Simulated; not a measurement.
A run. Input:

Input:
```yaml
crystal:
  lattice:
    - [5.3244888613, 0.0, 0.0]
    - [0.0, 5.0983457908, 0.0]
    - [0.0, 0.0, 5.1277360362]
  atoms:
    - { symbol: Zr, position: [0.0304606834, 0.7342974841, 0.749982309] }
    - { symbol: Zr, position: [0.9695393166, 0.2657025159, 0.249982309] }
    - { symbol: Zr, position: [0.4695393166, 0.7342974841, 0.249982309] }
    - { symbol: Zr, position: [0.5304606834, 0.2657025159, 0.749982309] }
    - { symbol: O, position: [0.2255926966, 0.4656085627, 0.5016255296] }
    - { symbol: O, position: [0.7744073034, 0.5343914373, 0.0016255296] }
    - { symbol: O, position: [0.2744073034, 0.4656085627, 0.0016255296] }
    - { symbol: O, position: [0.7255926966, 0.5343914373, 0.5016255296] }
    - { symbol: O, position: [0.3643942668, 0.9351645308, 0.6044021614] }
    - { symbol: O, position: [0.6356057332, 0.0648354692, 0.1044021614] }
    - { symbol: O, position: [0.1356057332, 0.9351645308, 0.1044021614] }
    - { symbol: O, position: [0.8643942668, 0.0648354692, 0.6044021614] }
kpoints:
  mp_grid: { grid: [5, 6, 6] }
basis: { xc_grid: 2 }
hamiltonian:
  xc: pbe
  pseudopotentials: { paw: { folder: ./paw }, kind: paw }
scf:
  occupations: { method: gaussian, width: 0.01 }
relax:
  f_tol: 0.01
  max_steps: 60
  cell: { stress_tol: 0.03 }
output: { eigenvalues: true }
```

Output (shortened):

```
Pseudopotential: Zr, paw, valence charge 12
Pseudopotential: O, paw, valence charge 6
Functional definition: PBE
Crystal: 12 atoms, lattice volume = 139.198 Å³
Basis set: ecut = 420 eV, 2709 PW (Γ), exchange–correlation on 72×72×72 points (8 copies of the dense FFT grid, shifted against one another)
Bands: 60, of which v1, the nominal top of the filled ones, is band 48 counted from 1 (47 counted from 0)
Symmetry: 4 space group operations
Space group: Pca21 (ITA 29), of the structure as read, at distance tolerance 5.2e-5 Å
k-points: 48 of 180 (time reversal used)
SCF iter   1: F=—  HF=-21296.228453 eV  |F-HF|=—  |Δ(HF+E_count)|=         —  Δρ=5.59e-2  dr2=4.01e0  ethr=3.10e-3  ⟨swp⟩=5.1  Hψ=10529  notcnv=0  defer=6
preconditioner: auto → Resta (q_TF=auto, 2.564 Å⁻¹)
SCF iter   2: F=—  HF=-21295.954862 eV  |F-HF|=—  |Δ(HF+E_count)|=   2.74e-1  Δρ=3.29e-2  dr2=1.06e0  ethr=3.10e-3  ⟨swp⟩=2.3  Hψ=4688  notcnv=0  defer=262
SCF iter   3: F=—  HF=-21296.005012 eV  |F-HF|=—  |Δ(HF+E_count)|=   5.02e-2  Δρ=1.50e-2  dr2=3.66e-1  ethr=1.10e-3  ⟨swp⟩=2.0  Hψ=4071  notcnv=0  defer=262
SCF iter   4: F=—  HF=-21295.977204 eV  |F-HF|=—  |Δ(HF+E_count)|=   2.78e-2  Δρ=3.13e-3  dr2=1.04e-2  ethr=3.82e-4  ⟨swp⟩=2.0  Hψ=4583  notcnv=0  defer=262
SCF iter   5: F=—  HF=-21295.988139 eV  |F-HF|=—  |Δ(HF+E_count)|=   1.09e-2  Δρ=1.30e-3  dr2=2.00e-3  ethr=1.09e-5  ⟨swp⟩=3.0  Hψ=4454  notcnv=0  defer=262
SCF iter   6: F=—  HF=-21295.988176 eV  |F-HF|=—  |Δ(HF+E_count)|=   3.66e-5  Δρ=5.05e-4  dr2=3.01e-4  ethr=2.09e-6  ⟨swp⟩=2.1  Hψ=4600  notcnv=0  defer=258
SCF iter   7: F=—  HF=-21295.988340 eV  |F-HF|=—  |Δ(HF+E_count)|=   1.64e-4  Δρ=1.09e-4  dr2=1.42e-5  ethr=3.14e-7  ⟨swp⟩=2.0  Hψ=3922  notcnv=0  defer=258
SCF iter   8: F=—  HF=-21295.988178 eV  |F-HF|=—  |Δ(HF+E_count)|=   1.61e-4  Δρ=1.91e-5  dr2=4.71e-7  ethr=1.48e-8  ⟨swp⟩=2.0  Hψ=4243  notcnv=0  defer=258
SCF iter   9: F=-21295.988179 eV  HF=-21295.988179 eV  |F-HF|=1.14e-8  |Δ(HF+E_count)|=   8.12e-7  Δρ=2.91e-6  dr2=1.11e-8  ethr=1.04e-10  ⟨swp⟩=12.9  Hψ=13765  notcnv=0
SCF 1 converged in 9 iterations: F = -21295.988179 eV  dr2 = 1.11e-8
relax step   1: F+E_penalty+E_count = -21295.98817910 eV  Δ(F+E_penalty+E_count) = +0.000e0 eV  max|allowed force component| = 5.671e-3 eV/Å  Δτ_max = 0.0000 Å  P =  0.000 GPa  Ω = 139.198 Å³  (9 SCF iters, dr2 threshold 1.00e-7 eV, accepted)
Crystal: 12 atoms, lattice volume = 139.198 Å³
iter 1 solved again at ethr=2.09e-8 eV; its pass at ethr=3.10e-3 eV (dr2=2.01e-5 eV) is discarded
SCF iter   1: F=—  HF=-21295.988362 eV  |F-HF|=—  |Δ(HF+E_count)|=         —  Δρ=4.14e-6  dr2=1.57e-8  ethr=2.09e-8  ⟨swp⟩=4.3  Hψ=20120  notcnv=0
preconditioner: auto → Resta (q_TF=auto, 2.564 Å⁻¹)
SCF iter   2: F=—  HF=-21295.988179 eV  |F-HF|=—  |Δ(HF+E_count)|=   1.83e-4  Δρ=2.96e-6  dr2=1.07e-8  ethr=1.64e-11  ⟨swp⟩=3.0  Hψ=5655  notcnv=0
SCF iter   3: F=—  HF=-21295.988179 eV  |F-HF|=—  |Δ(HF+E_count)|=   2.36e-9  Δρ=1.43e-6  dr2=2.61e-9  ethr=1.12e-11  ⟨swp⟩=2.0  Hψ=4086  notcnv=0
SCF iter   4: F=—  HF=-21295.988179 eV  |F-HF|=—  |Δ(HF+E_count)|=   2.69e-9  Δρ=8.01e-7  dr2=7.04e-10  ethr=2.72e-12  ⟨swp⟩=2.0  Hψ=3974  notcnv=0
SCF iter   5: F=—  HF=-21295.988179 eV  |F-HF|=—  |Δ(HF+E_count)|=  6.26e-10  Δρ=6.74e-7  dr2=3.08e-10  ethr=1.00e-12  ⟨swp⟩=2.0  Hψ=4004  notcnv=0
SCF iter   6: F=—  HF=-21295.988179 eV  |F-HF|=—  |Δ(HF+E_count)|=  8.73e-11  Δρ=5.16e-7  dr2=1.70e-10  ethr=1.00e-12  ⟨swp⟩=1.0  Hψ=2880  notcnv=0
SCF iter   7: F=-21295.988179 eV  HF=-21295.988179 eV  |F-HF|=7.28e-12  |Δ(HF+E_count)|=  1.02e-10  Δρ=5.40e-8  dr2=1.94e-12  ethr=1.00e-12  ⟨swp⟩=3.6  Hψ=10464  notcnv=0
SCF 2 converged in 7 iterations: F = -21295.988179 eV  dr2 = 1.94e-12
relax step   2: F+E_penalty+E_count = -21295.98817911 eV  Δ(F+E_penalty+E_count) = -2.216e-9 eV  max|allowed force component| = 5.680e-3 eV/Å  Δτ_max = 0.0000 Å  P =  0.000 GPa  Ω = 139.198 Å³  stress off target by 1.69e-2 GPa  SCF on the basis re-selected at …
basis re-selected at this cell: Δ(F+E_penalty+E_count) = -2.216e-9 eV, ΔP =  0.000 GPa vs the last step
the relaxation is at rest under the 4 symmetry operations that the run kept from its start: a minimum is not shown …
SCF converged after 7 iterations
Free energy (F): -21295.988179 eV
Harris-Foulkes:  -21295.988179 eV  (|F-HF|=7.28e-12)
Internal energy: -21295.988179 eV  (E = F + TS)
E sigma→0 (E₀):  -21295.988179 eV
Fermi energy:    12.695456 eV
--- Per-component energies (eV) ---
  E_band       = -342.082865
  E_kinetic    = 2617.678989
  E_local      = -4710.040717  (includes V_loc(G=0)·N_el)
  E_nonlocal   = 705.072778
  E_hartree    = 1618.348173
  E_xc         = -1198.840005
  E_vxc        = -1471.478955  (∫ρ·V_xc dr)
  E_paw        = -13154.017183  (= ΣΔE_a)
  E_vpaw       = -720.017435  (= ΣTr[D̂ρ^β])
  E_aug_tail   = 0.006087  (compensation charges beyond the density's cutoff)
  E_ewald      = -7174.196301
  E_smearing   =  0.000000  (= −TS)
  E_closure    = 0.000000  (closes the sum)
  Σ components = -21295.988179   (vs F -21295.988179, Δ=0.00e0)
  [band-id]    e_kinetic+e_local+e_nonlocal+2·e_hartree+e_vxc+e_vpaw+e_augmentation_tail = -342.082907   (vs E_band -342.082865, Δ=-4.19e-5)
--- Forces (eV/Å), atoms counted from 1 ---
  atom   1  Zr     0.00086656     0.00568026    -0.00007506
  atom   2  Zr    -0.00086656    -0.00568026    -0.00007506
  atom   3  Zr    -0.00086656     0.00568026    -0.00007506
  atom   4  Zr     0.00086656    -0.00568026    -0.00007506
  atom   5  O      0.00090404    -0.00111339    -0.00036219
  atom   6  O     -0.00090404     0.00111339    -0.00036219
  atom   7  O     -0.00090404    -0.00111339    -0.00036219
  atom   8  O      0.00090404     0.00111339    -0.00036219
  atom   9  O      0.00008316     0.00146300     0.00043696
  atom  10  O     -0.00008316    -0.00146300     0.00043696
  atom  11  O     -0.00008316     0.00146300     0.00043696
  atom  12  O      0.00008316    -0.00146300     0.00043696
  max |Σ_I F_I| component: 1.16e-6 eV/Å
--- Stress (GPa, compression-positive) ---
        0.007031       0.000000       0.000000
        0.000000      -0.016922       0.000000
        0.000000       0.000000       0.009774
  P = ⅓ Tr σ =  0.0000 GPa ( 0.000 kbar)
--- Band table (eV; the first three rows and the last of 48) ---
  k-point 0: bands = ["-36.9214", "-36.8686", "-36.8667", "-36.8634", "-15.4538", "-15.4513", "-15.4224", "-15.0736", "-15.0036", "-14.9679", "-14.9643", "-14.9370", "-14.9201", "-14.8075", "-14.7897", "-14.7809", "-6.8478", "-5.7564", "-5.6326", "-5.6040", …
  k-point 1: bands = ["-36.9175", "-36.8684", "-36.8673", "-36.8668", "-15.4225", "-15.4186", "-15.4039", "-15.1011", "-14.9953", "-14.9950", "-14.9809", "-14.9359", "-14.9001", "-14.8221", "-14.8182", "-14.7995", "-6.7332", "-5.7441", "-5.6137", "-5.6121", …
  k-point 2: bands = ["-36.9069", "-36.8779", "-36.8680", "-36.8671", "-15.3509", "-15.3449", "-15.3241", "-15.1793", "-15.0741", "-14.9872", "-14.9753", "-14.9708", "-14.8861", "-14.8723", "-14.8459", "-14.8240", "-6.4239", "-5.7127", "-5.6777", "-5.6391", …
  k-point 47: bands = ["-36.8812", "-36.8812", "-36.8786", "-36.8786", "-15.4222", "-15.4222", "-15.4102", "-15.4102", "-14.9121", "-14.9121", "-14.8824", "-14.8824", "-14.8511", "-14.8511", "-14.8302", "-14.8302", "-5.9966", "-5.9966", "-5.9486", "-5.9486", …
--- Relaxed structure (1 steps of the walk, 1 accepted, 1 SCFs on fresh bases) ---
  F+E_penalty+E_count = -21295.98817911 eV   max|allowed force component| = 5.680e-3 eV/Å   (the final SCF, on the basis selected at the relaxed cell)
  cell:  # Å, volume = 139.1980 Å³
    - [5.3244888613, 0.0, 0.0]
    - [0.0, 5.0983457908, 0.0]
    - [0.0, 0.0, 5.1277360362]
  atoms:
    - { symbol: Zr, position: [0.030460683399999997, 0.7342974841, 0.749982309] }
    - { symbol: Zr, position: [0.9695393165999999, 0.2657025159, 0.249982309] }
    - { symbol: Zr, position: [0.4695393166, 0.7342974841, 0.249982309] }
    - { symbol: Zr, position: [0.5304606833999999, 0.2657025159, 0.749982309] }
    - { symbol: O, position: [0.2255926966, 0.4656085627, 0.5016255296] }
    - { symbol: O, position: [0.7744073034, 0.5343914373, 0.0016255296] }
    - { symbol: O, position: [0.2744073034, 0.4656085627, 0.0016255296] }
    - { symbol: O, position: [0.7255926966, 0.5343914373, 0.5016255296] }
    - { symbol: O, position: [0.3643942668, 0.9351645308000001, 0.6044021614] }
    - { symbol: O, position: [0.6356057332, 0.06483546920000001, 0.10440216140000001] }
    - { symbol: O, position: [0.1356057332, 0.9351645308000001, 0.10440216140000001] }
    - { symbol: O, position: [0.8643942668, 0.06483546920000001, 0.6044021614] }
```

Cost: very roughly 40 core-seconds on shared cores.

Space group Pca2_1. The cell was relaxed with PBE under the symmetry of its start. No spin polarisation was allowed. Spin–orbit coupling is left out wherever it is not named.

Potentials: the earlier of the program's two PAW sets.

The program is a plane-wave DFT code.
